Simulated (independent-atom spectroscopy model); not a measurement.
# X-ray reflectivity of ZrN / Ti / Si

Simulated: specular X-ray reflectivity by Parratt recursion with Névot-Croce roughness and Henke factors; no beam divergence or background; θ is the grazing angle of incidence, not 2θ. Photon energy 8047.8 eV; layers from the top.

```
layer  density (g/cm³)  thickness (nm)  roughness of its top (nm)
  ZrN              6.6            14.6                       0.43
   Ti              4.4            16.2                       0.28
   Si             2.33       substrate                       0.54
```

(θ (°), log₁₀ R): (0.080, -0.01), (0.110, -0.01), (0.140, -0.02), (0.170, -0.02), (0.200, -0.03), (0.230, -0.04), (0.260, -0.05), (0.290, -0.07), (0.320, -0.13), (0.350, -0.29), (0.380, -0.45), (0.410, -0.85), (0.440, -1.64), (0.470, -1.57), (0.500, -1.57), (0.530, -1.73), (0.560, -1.66), (0.590, -1.63), (0.620, -1.85), (0.650, -2.40), (0.680, -2.74), (0.710, -2.46), (0.740, -2.46), (0.770, -2.62), (0.800, -2.55), (0.830, -2.40), (0.860, -2.44), (0.890, -2.72), (0.920, -3.25), (0.950, -3.36), (0.980, -3.15), (1.010, -3.21), (1.040, -3.34), (1.070, -3.18), (1.100, -3.00), (1.130, -3.01), (1.160, -3.23), (1.190, -3.67), (1.220, -3.90), (1.250, -3.76), (1.280, -3.81), (1.310, -3.97), (1.340, -3.80), (1.370, -3.55), (1.400, -3.48), (1.430, -3.63), (1.460, -3.95), (1.490, -4.27), (1.520, -4.27), (1.550, -4.32)

The reflectivity stays below one half from 0.38° on. Away from its ends the grid shows 8 minima deeper than 0.02 in log₁₀ R, and log₁₀ R is -4.3 at 1.55°.
